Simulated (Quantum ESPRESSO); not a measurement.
Rb₂SnF₆, space group Fm-3m (No. 225):

```
Rb2SnF6
1.0
    0.00000     4.35303     4.35303
    4.35303     0.00000     4.35303
    4.35303     4.35303     0.00000
Rb Sn F
2 1 6
Direct
  0.25000   0.25000   0.25000
  0.75000   0.75000   0.75000
  0.00000   0.00000   0.00000
  0.77286   0.22714   0.22714
  0.22714   0.77286   0.77286
  0.22714   0.77286   0.22714
  0.77286   0.22714   0.77286
  0.22714   0.22714   0.77286
  0.77286   0.77286   0.22714
```
The cell comes from the Materials Project (a computed structure). It is Rb2SnF6 in Fm-3m; whether this form has been observed was not checked. Stability against distortions was not tested. Forces on the atoms reach 0.27 eV/Å at this level.

| site | Wyckoff letter | site symmetry |
|---|---|---|
| Rb | c | -43m |
| Sn | a | m-3m |
| F | e | 4mm |

Cores are frozen. Against all-electron runs on small test molecules, this scheme's |Vzz| missed by −6 to +4 % (−29 % in KF) on F.

Task: Where does symmetry force the field gradient to vanish or to be axial, and what does PBE PAW (JTH datasets; density from pw.x of a modified build of Quantum ESPRESSO, gradients reconstructed from it by a script) give?

Result: 
| site | by symmetry | Vzz (a.u.) | η_Q |
|---|---|---|---|
| Rb | vanishes (cubic site) | 0 | – |
| Sn | vanishes (cubic site) | 0 | – |
| F | axial, η = 0 (an axis of order 3 or more) | 1.057 | 0.00 |
